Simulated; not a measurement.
Bi₂Pd as a free-standing sheet: computed properties

Bi₂Pd:
```
CELL_PARAMETERS angstrom
      3.26252     0.00000     0.00000
      0.00000     3.26252     0.00000
      0.00000     0.00000    34.00000
ATOMIC_POSITIONS crystal
  Pd 0.00000 0.00000 0.50000
  Bi 0.50000 0.50000 0.44559
  Bi 0.50000 0.50000 0.55441
```
The layer is periodic in x and y and isolated along z.

Method: r²SCAN+D4 (plane waves, PAW). Lattice and atoms are relaxed at this level; other levels are named.

### Structure

| Property | Result |
|---|---|
| In-plane lattice | a = 3.263 Å |
| Distance between the outermost nuclei | 3.70 Å |

### Electronic structure

| Property | Value |
|---|---|
| Electronic character | metallic |
| Work function | 3.57 eV |
| Gap with spin–orbit coupling | none |

### Charges

| Property | Value |
|---|---|
| Bader charges | Pd -0.41, Bi +0.21 e |

Space group P4/mmm. The layer was cut from the bulk crystal mp-570197 of the Materials Project; whether it exists free-standing was not checked. Symmetry was held in the r²SCAN+D4 relaxation; whether a distortion lowers the energy is not shown. The run is not spin-polarised. The pairwise dispersion correction was not fitted to metals. Spin–orbit coupling is left out wherever it is not named.

Potentials: the later of the program's two PAW sets.
